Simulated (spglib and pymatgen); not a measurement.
The cell below is in an arbitrary setting: basis, origin, orientation and order of atoms are not standard.

```cif
data_EuPb3
_chemical_formula_sum 'Eu1 Pb3'
_space_group_name_H-M_alt 'P 1'
_space_group_IT_number 1
_cell_length_a 4.93748
_cell_length_b 6.98266
_cell_length_c 8.55197
_cell_angle_alpha 90.000
_cell_angle_beta 54.736
_cell_angle_gamma 45.000
loop_
_space_group_symop_operation_xyz
  'x, y, z'
loop_
_atom_site_label
_atom_site_type_symbol
_atom_site_fract_x
_atom_site_fract_y
_atom_site_fract_z
_atom_site_occupancy
Eu1 Eu 0.60888 0.81197 0.81230 1
Pb1 Pb 0.10888 0.31197 0.31230 1
Pb2 Pb 0.60888 0.31197 0.81230 1
Pb3 Pb 0.10888 0.81197 0.31230 1
```

### Question
What is the symmetry of this crystal? Give space group, standard cell and sites.

### Answer
Cubic, point group m-3m, Pearson symbol cP4, Cu3Au type structure; the primitive cell holds 4 atoms. Sites, in one of the equivalent choices of origin:

Space group Pm-3m (No. 221); a = b = c = 4.937 Å, α = β = γ = 90.00°

| atom | site | symmetry | x | y | z |
|---|---|---|---|---|---|
| Eu | 1a | m-3m | 0.0000 | 0.0000 | 0.0000 |
| Pb | 3c | 4/mm.m | 0.0000 | 0.5000 | 0.5000 |

Coordinates from mp-20309 of the Materials Project (computed, not measured). Analysis: spglib and pymatgen, 0.01 Å.
